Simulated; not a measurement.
ReW:
```cif
data_ReW
_chemical_formula_sum 'W1 Re1'
_space_group_name_H-M_alt 'P 1'
_space_group_IT_number 1
_cell_length_a 2.80322
_cell_length_b 2.80322
_cell_length_c 3.87914
_cell_angle_alpha 90.000
_cell_angle_beta 90.000
_cell_angle_gamma 90.000
loop_
_space_group_symop_operation_xyz
  'x, y, z'
loop_
_atom_site_label
_atom_site_type_symbol
_atom_site_fract_x
_atom_site_fract_y
_atom_site_fract_z
_atom_site_occupancy
W1 W 0.50000 0.50000 0.50000 1
Re1 Re 0.00000 0.00000 0.00000 1
```

This is the PBEsol-relaxed structure.

All from PBEsol (plane waves, PAW), unless another level is named. Give the formation energy from the elements (no fitted shifts).

22 kJ/mol of atoms.

Next, the density of states at the Fermi level?

0.87 states/eV per atom (mean over ±0.08 eV).

Space group P4/mmm (L1₀ or tetragonal B2). A made-up cell: these elements were put on the sites of a structure type; neither database checked (COD, Materials Project) lists it. Its standing as an ambient phase is unchecked. The PBEsol relaxation kept the symmetry of its start; its stability against distortions is not shown here. The run is not spin-polarised. The references are the lowest solids computed at this level, not always the standard phases. Spin–orbit coupling is left out wherever it is not named.

Potentials: the earlier of the program's two PAW sets. The files were generated under PBE; for other functionals the program regenerates the frozen cores, and for LDA and PBEsol the local potential too.
